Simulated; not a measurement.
Question: YGa2 in space group P6/mmm (No. 191; Ga on 2d, Y on 1a) is relaxed with plane-wave PAW PBE. What lattice parameters of the conventional cell result?

Answer: a = 4.215 Å, c = 4.121 Å.

The workflow started from an entry of the Crystallography Open Database (COD). Its standing as an ambient phase is unchecked. The PBE relaxation kept the symmetry of its start; its stability against distortions is not shown here. The run is not spin-polarised. Axis ratios of metals converge slowly with the k-mesh, so a and c are less sure than the volume.

Potentials: the later of the program's two PAW sets.
